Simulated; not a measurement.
**Hg$_{3}$AsO$_{4}$: reading a single point**

```
CELL_PARAMETERS angstrom
6.38289 0.00000 0.00000
0.00000 6.38289 0.00000
0.00000 0.00000 6.38289
ATOMIC_POSITIONS crystal
O 0.35000 0.35000 0.35000
O 0.85000 0.15000 0.15000
O 0.65000 0.65000 0.35000
O 0.15000 0.85000 0.15000
O 0.35000 0.65000 0.65000
O 0.85000 0.85000 0.85000
O 0.65000 0.35000 0.65000
O 0.15000 0.15000 0.85000
Hg 0.50000 0.25000 0.00000
Hg 0.75000 0.00000 0.50000
Hg 0.50000 0.75000 0.00000
Hg 0.25000 0.00000 0.50000
Hg 0.00000 0.50000 0.25000
Hg 0.00000 0.50000 0.75000
As 0.00000 0.00000 0.00000
As 0.50000 0.50000 0.50000
```

Method: r2SCAN, no spin polarisation; PAW, plane waves to 500 eV, 4×4×4 Γ-centred mesh, tetrahedron occupations, atoms fixed.

**At the Fermi level.** It is a metal, with about 7.8 states/eV a cell as the mean within 0.25 eV of the Fermi level, mostly Hg s (58 %) and O p (33 %).
**Charges.** Bader charges in e: Hg +0.62, As +2.85, O -1.18. In the mean As gives up most and O takes most.
**Stress.** The pressure is 7.0 GPa (compression positive), so with the atoms held at these fractions the cell would first expand; the forces are large, so a full relaxation may end otherwise.
**Contacts.** O–As at 1.66 Å: least valence density 1.53 e/Å³ and ELF 0.68 there. Hg–O at 2.51 Å: least valence density 0.28 e/Å³ and ELF 0.10 there. These are pseudo-fields; inside the PAW spheres they differ from the all-electron ones.
**Formation energy.** -0.52 eV an atom against the elements' usual phases (free molecules for gases, crystals otherwise, with no correction for O₂ or N₂), so it is bound against them; other compounds may still compete. Relaxing would lower it.

Origin: a known structure type with other elements, at an estimated volume, so it need not be a known compound. Caveats: empty levels are not fully converged; many states at the Fermi level without spin polarisation, so a magnetic state may lie lower; atoms or cell far from equilibrium; forces and stress under tetrahedra may miss the slope of the energy.

Cost: the run behind this (16 atoms in its input) needed 2.8 min on one thread (processor not recorded). The program was a development build.
